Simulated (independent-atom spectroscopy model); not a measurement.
## X-ray reflectivity of Ir / GaN

Calculated: specular X-ray reflectivity by Parratt recursion with Névot-Croce roughness and Henke factors; no beam divergence or background; θ is the grazing angle of incidence, not 2θ. Photon energy 8047.8 eV; layers from the top.

```
layer  density (g/cm³)  thickness (nm)  roughness of its top (nm)
   Ir            19.43            24.2                       0.77
  GaN             6.15       substrate                       0.67
```

```
θ (°)  log₁₀ R
 0.09    -0.01
 0.13    -0.02
 0.17    -0.03
 0.21    -0.04
 0.25    -0.04
 0.29    -0.05
 0.33    -0.07
 0.37    -0.08
 0.41    -0.10
 0.45    -0.12
 0.49    -0.16
 0.53    -0.25
 0.57    -0.54
 0.61    -0.78
 0.65    -1.21
 0.69    -1.31
 0.73    -1.34
 0.77    -1.94
 0.81    -1.84
 0.85    -1.74
 0.89    -2.20
 0.93    -2.60
 0.97    -2.18
 1.01    -2.27
 1.05    -2.92
 1.09    -3.00
 1.13    -2.60
 1.17    -2.74
 1.21    -3.45
 1.25    -3.49
 1.29    -3.04
 1.33    -3.14
 1.37    -3.81
 1.41    -4.11
 1.45    -3.51
 1.49    -3.52
 1.53    -4.06
 1.57    -4.94
 1.61    -4.03
 1.65    -3.92
 1.69    -4.29
 1.73    -5.68
 1.77    -4.65
 1.81    -4.35
 1.85    -4.56
 1.89    -5.51
 1.93    -5.46
 1.97    -4.85
 2.01    -4.90
 2.05    -5.48
 2.09    -6.91
 2.13    -5.45
 2.17    -5.31
 2.21    -5.64
 2.25    -7.05
 2.29    -6.22
 2.33    -5.80
 2.37    -5.93
 2.41    -6.64
 2.45    -7.29
```

The reflectivity stays below one half from 0.57° on. Away from its ends the grid shows 10 minima deeper than 0.02 in log₁₀ R, and log₁₀ R is -7.3 at 2.45°.
